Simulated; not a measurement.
Data:

Starting cell, ZrN (rock salt):

```yaml
crystal:
  lattice:
    - [0.00000, 4.59474, 4.59474]
    - [2.29737, 2.29737, 4.59474]
    - [2.29737, 2.29737, 0.00000]
  atoms:
    - { symbol: N, position: [0.00000, 0.00000, 0.00000] }
    - { symbol: N, position: [0.50000, 0.00000, 0.00000] }
    - { symbol: Zr, position: [0.00000, 0.50000, 0.50000] }
    - { symbol: Zr, position: [0.50000, 0.50000, 0.50000] }
```

The atoms are displaced by Q × the pattern below (from a DFPT mode at X = (0.5, 0.5, 0.0), largest move 1; Q in Å), at fixed cell. It is one choice among 2 degenerate patterns. (q is in reciprocal vectors of the primitive cell; the cell shown is doubled to hold the pattern.)

```csv
atom,x,y,z
N1,0.000,-1.000,0.000
N2,0.000,1.000,0.000
Zr3,0.000,-0.080,0.000
Zr4,0.000,0.080,0.000
```

These are PBE (plane waves to 420 eV, PAW, scalar-relativistic) values and carry that method's errors. k mesh 17×17×17 (Γ-centred), Fermi-Dirac smearing 0.05 eV. The energy includes the smearing's −TS. With partly filled bands, energies and forces of such displacements shift with the k mesh and the smearing. ZrN is run without spin polarisation. ZrN was relaxed with its symmetry unable to fall. ΔE is measured from the undisplaced structure.

The scan covers Q from -0.100 to 0.100 Å in 13 points.

Q: Which space group does the distorted structure have?

A: Cmcm (No. 63), lowered from Fm-3m.

Q: What is the energy change at Q = 0.100 Å?

A: 121 meV/cell.

Q: What harmonic wavenumber does the curvature at Q = 0 give?

A: 473 cm⁻¹.

(A displaced cell: forces are minus the slopes of the energy, force constants its curvatures, and phonons follow from these.)
